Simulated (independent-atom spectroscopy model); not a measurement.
Calculated with the Sherman equation for a thick sample under monochromatic light: primary fluorescence only, ideal detector. Only a fixed set of main lines is modelled (Kα, Kβ; from Sc Lℓ, Lη, Lα, Lβ1-4,6,15, Lγ1-3; from Gd Mα and Mβ, which are rough), and Siegbahn partners within 80 eV are merged at their weighted mean. Lines under 1 keV or 0.3 % are left out. Conditions: 17.479 keV photons, incidence 60°, take-off 40° from the surface.

Question: Every element of the compound shows at least one peak. Which elements are present, and in what ratio?

| energy (keV) | relative intensity |
| --- | --- |
| 1.740 | 100.0 |
| 1.792 | 5.4 |
| 1.836 | 3.2 |
| 1.876 | 0.95 |
| 2.042 | 73.3 |
| 2.124 | 37.1 |
| 2.171 | 0.53 |
| 2.196 | 15.4 |
| 2.219 | 1.1 |
| 2.503 | 1.3 |

Answer: ZrSi₂. Assignments: 1.740 Si Kα1,2, 1.792 Zr Lℓ, 1.836 Si Kβ1,3, 1.876 Zr Lη, 2.042 Zr Lα1,2, 2.124 Zr Lβ1, 2.171 Zr Lβ6, 2.196 Zr Lβ3,4, 2.219 Zr Lβ2,15, 2.503 Zr Lγ2,3. In a thick sample the intensity ratios also depend on absorption in the matrix, so the composition follows only by matching a full calculation.
